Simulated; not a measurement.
## Structures of ScPd: which is lowest?

Plane-wave DFT with scalar-relativistic PAW potentials, cutoff 500 eV, Γ-centred meshes chosen by cell and gap, Gaussian smearing with energies taken to zero width. Every cell was relaxed (cell and atoms) in a run of its own, within the symmetry of its start. Functional: r2SCAN.

Relaxed structures (starts from databases or built by putting these elements on another compound's sites):
A. Pm-3m, 2 atoms in the computed cell, a = 3.296 Å; sites (symmetry × multiplicity) Sc m-3m × 1, Pd m-3m × 1; start: database
B. P6_3/mmc, 4 atoms in the computed cell, a = 4.076 Å, c = 5.565 Å; sites (symmetry × multiplicity) Sc -6m2 × 2, Pd -3m. × 2; start: built

Task: Rank them by energy. Could pressure change the order?

Result:
| structure | group | E − E(lowest) (meV/atom) | V (Å³/atom) | gap on mesh (eV) |
| --- | --- | --- | --- | --- |
| A | Pm-3m | 0.0 | 17.90 | 0.00 |
| B | P6_3/mmc | 168 | 20.02 | 0.00 |

A is lowest, 168 meV/atom under B. The lowest is also the densest of these, so pressure wouldn't bring one of the others in at first order. Other structures may lie lower than all of these, and vibrations aren't counted.

Run times: of two timed runs behind this (r2SCAN cell relaxation; inputs of 2 to 4 atoms), the shorter took 33 s of wall time and the longer 2.7 min, on one thread of Arm Neoverse V1. Launch command: `dft run input.yaml --threads 1 --pin off --max-ram 2560MiB --backend cpu --events-out ev --progress --plain --runs-dir out`. The hosts were shared, and the program was a development build.
